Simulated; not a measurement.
SiH3N(CH3)2 on a (110) slab of Ta (Im-3m (No. 229)), 3 planes, outer planes Ta (top) and Ta (bottom), 1 a cell of 68.7 Å², relaxed and still whole (its atoms last):

```yaml
crystal:
  lattice:
    - [8.53454, 0.00000, 0.00000]
    - [-2.84485, 8.04644, 0.00000]
    - [0.00000, 0.00000, 26.77202]
  atoms:
    - { symbol: Ta, position: [0.16667, 0.16667, 0.29882] }
    - { symbol: Ta, position: [0.16667, 0.50000, 0.29882] }
    - { symbol: Ta, position: [0.16667, 0.83333, 0.29882] }
    - { symbol: Ta, position: [0.50000, 0.16667, 0.29882] }
    - { symbol: Ta, position: [0.50000, 0.50000, 0.29882] }
    - { symbol: Ta, position: [0.50000, 0.83333, 0.29882] }
    - { symbol: Ta, position: [0.83333, 0.16667, 0.29882] }
    - { symbol: Ta, position: [0.83333, 0.50000, 0.29882] }
    - { symbol: Ta, position: [0.83333, 0.83333, 0.29882] }
    - { symbol: Ta, position: [0.33336, 0.33358, 0.38400] }
    - { symbol: Ta, position: [0.33309, 0.66648, 0.38373] }
    - { symbol: Ta, position: [0.33298, 0.00003, 0.38389] }
    - { symbol: Ta, position: [0.66650, 0.33365, 0.38383] }
    - { symbol: Ta, position: [0.66644, 0.66671, 0.38389] }
    - { symbol: Ta, position: [0.66670, 0.00031, 0.38395] }
    - { symbol: Ta, position: [0.00000, 0.33366, 0.38383] }
    - { symbol: Ta, position: [0.99974, 0.66693, 0.38379] }
    - { symbol: Ta, position: [0.99983, 0.00030, 0.38394] }
    - { symbol: Ta, position: [0.50030, 0.50053, 0.46912] }
    - { symbol: Ta, position: [0.49967, 0.83182, 0.46847] }
    - { symbol: Ta, position: [0.49938, 0.16860, 0.46873] }
    - { symbol: Ta, position: [0.83274, 0.50001, 0.46879] }
    - { symbol: Ta, position: [0.83331, 0.83287, 0.46883] }
    - { symbol: Ta, position: [0.83500, 0.16702, 0.46890] }
    - { symbol: Ta, position: [0.16688, 0.49999, 0.46889] }
    - { symbol: Ta, position: [0.16588, 0.83290, 0.46878] }
    - { symbol: Ta, position: [0.16687, 0.16629, 0.46890] }
    - { symbol: Si, position: [0.65230, 0.09984, 0.69061] }
    - { symbol: N, position: [0.65668, 0.11896, 0.62611] }
    - { symbol: C, position: [0.80968, 0.15860, 0.59818] }
    - { symbol: C, position: [0.50899, 0.05055, 0.59640] }
    - { symbol: H, position: [0.80245, 0.23114, 0.71058] }
    - { symbol: H, position: [0.65484, 0.93486, 0.70939] }
    - { symbol: H, position: [0.49546, 0.12221, 0.70848] }
    - { symbol: H, position: [0.81254, 0.25002, 0.56809] }
    - { symbol: H, position: [0.91811, 0.21566, 0.62217] }
    - { symbol: H, position: [0.82549, 0.04841, 0.57963] }
    - { symbol: H, position: [0.50268, 0.14081, 0.56684] }
    - { symbol: H, position: [0.50429, 0.93454, 0.57662] }
    - { symbol: H, position: [0.39597, 0.02430, 0.61912] }
```

Computed with an electronic-structure code, DFT PBE+D3(BJ), scalar-relativistic, plane waves, PAW. Plane waves to 420 eV, a k mesh through Γ of 3×3×1 on the computed 40-atom cell and Gaussian smearing (0.10 eV); no spin polarisation. A dipole correction removes the field between periodic images along c.

It binds with 0.46 eV a molecule against the clean slab and the free molecule (no zero-point or thermal terms); its shortest contact is H–Ta 2.64 Å. Take first-order desorption with no barrier to adsorption, no reaction on the face and an assumed prefactor of 10^13 s⁻¹.

Q: How long does a molecule stay at 473 K?

A: τ = ν⁻¹·exp(E/k_BT) with k_BT = 0.0408 eV: E/k_BT = 11.3, so τ ≈ 8×10^-9 s. At about one hit a site a second (10⁻⁶ mbar) the coverage is near τ × 1 s⁻¹, so a layer needs roughly 1×10^2 mbar.

Q: Where does its peak lie in a desorption experiment heated at 1 K/s?

A: The peak obeys E/(k_B·T_p²) = (ν/β)·exp(−E/k_BT_p). Solving gives T_p ≈ 169 K (E/k_BT_p = 31.6). An error of 0.1 eV in E moves it by about 37 K, and larger molecules have larger prefactors, which lowers it.

Q: Another start (flat) ends as H + SiH8C2N with E_ads = -3.40 eV (negative is bound). What does this add?

A: The reacted state lies 2.94 eV below the whole molecule, and a relaxation reached it with no barrier from that start. The whole molecule may then be a precursor, and τ and T_p above hold only if it doesn't react first.

Spin polarisation was left out, and a magnetic state may lie lower.

Cost: 6 runs of about 2.4 core-hours in all, on AMD EPYC 9R45 (Zen 5) (shared hosts).